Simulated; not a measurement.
PbI2 (CdI2 type)

```yaml
crystal:
  lattice:
    - [4.55930, 0.00000, 0.00000]
    - [-2.27965, 3.94847, 0.00000]
    - [0.00000, 0.00000, 6.97268]
  atoms:
    - { symbol: Pb, position: [0.00000, 0.00000, 0.00000] }
    - { symbol: I, position: [0.33333, 0.66667, 0.27092] }
    - { symbol: I, position: [0.66667, 0.33333, 0.72908] }
```

Two-dimensional scan of atom 1 (Pb, nearest neighbour I at 3.240 Å; its periodic images, 4.6 Å or more away, move with it): u runs along (0.707, 0.707, 0.000), v along (0.000, 0.000, 1.000) (Cartesian). Cell and other atoms are fixed.

Method: PBE-D3(BJ) (plane waves to 420 eV, PAW, scalar-relativistic). k mesh 7×7×4 (Γ-centred), Fermi-Dirac smearing 0.05 eV. The energy includes the smearing's −TS. PbI2 was relaxed with its symmetry unable to fall. Spin-orbit coupling is left out, though I and Pb are heavy. The PAW data are the program's earlier set. The zero of ΔE is the undisplaced structure. Axes are in Å.

```tsv
ΔE (eV/cell)	u = -0.490	u = -0.327	u = -0.163	u = 0.000	u = 0.163	u = 0.327	u = 0.490
v = -0.490	0.968	0.770	0.649	?	0.656	0.831	1.188
v = -0.327	?	0.394	0.305	0.275	0.310	0.433	0.685
v = -0.163	0.301	0.165	0.093	0.069	0.095	0.184	0.366
v = 0.000	0.238	0.094	0.021	0.000	0.021	0.094	0.238
v = 0.163	0.366	0.184	0.095	0.069	0.093	0.165	0.301
v = 0.327	0.685	0.433	0.310	0.275	0.305	0.394	?
v = 0.490	1.188	0.831	0.656	?	0.649	0.770	0.968
```

**Question.** Some entries are withheld; supply them.

**Answer.** 
- v = -0.490, u = 0.000: 0.606
- v = -0.327, u = -0.490: 0.548
- v = 0.327, u = 0.490: 0.548
- v = 0.490, u = 0.000: 0.606

(A displaced cell: forces are minus the slopes of the energy, force constants its curvatures, and phonons follow from these.)
